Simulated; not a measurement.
C:
```yaml
crystal:
  lattice:
    - [1.22652, 0.70813, 6.96765]
    - [-1.22652, 0.70813, 6.96765]
    - [0.00000, -1.41627, 6.96765]
  atoms:
    - { symbol: C, position: [0.91900, 0.91900, 0.91900] }
    - { symbol: C, position: [0.08100, 0.08100, 0.08100] }
    - { symbol: C, position: [0.25233, 0.25233, 0.25233] }
    - { symbol: C, position: [0.74767, 0.74767, 0.74767] }
```

Relaxed with r²SCAN+D4. Special points in fractions of this cell's reciprocal vectors: Γ (0.000, 0.000, 0.000); T (0.500, 0.500, 0.500); H2 (0.826, 0.174, 0.500); H0 (0.500, -0.174, 0.174); L (0.500, 0.000, 0.000); S0 (0.337, -0.337, 0.000); S2 (0.663, 0.000, 0.337); F (0.500, 0.000, 0.500).

Question: List the band energies nearest the Fermi level at these points for r²SCAN+D4 in a plane-wave PAW code.

Answer: In eV from the Fermi level; about four levels below and three above (degenerate sets whole), none deeper than 8.9 eV; … stands for higher levels left out; points with the same levels are listed once.

```json
[
 {"k": "Γ", "below": "-3.27 -3.27 -3.27 -3.27", "above": "4.02 …"},
 {"k": "T", "below": "-3.28 -3.28 -3.26 -3.26", "above": "6.22 6.81 8.73 8.73"},
 {"k": "H2", "below": "-0.36 -0.33 -0.06", "above": "0.62 10.08 11.70"},
 {"k": "L", "below": "-6.90 -6.88 -3.01 -2.15", "above": "1.29 2.33 7.73"},
 {"k": "S0", "below": "-0.40 -0.26", "above": "0.01 0.52 10.08"},
 {"k": "F", "below": "-6.91 -6.87 -2.67 -2.52", "above": "1.62 1.93 7.61"}
]
```

Space group R-3m. The workflow started from a Materials Project entry (that database holds measured and hypothetical structures alike); the Crystallography Open Database files this formula in space group No. 166, but the cells were not matched. It is not the phase usual at ambient conditions (space group No. 194, 227). Symmetry was held in the r²SCAN+D4 relaxation; whether a distortion lowers the energy is not shown. The Fermi level of a semimetal is unsure by some 0.05 eV on such meshes.

Potentials: the later of the program's two PAW sets.
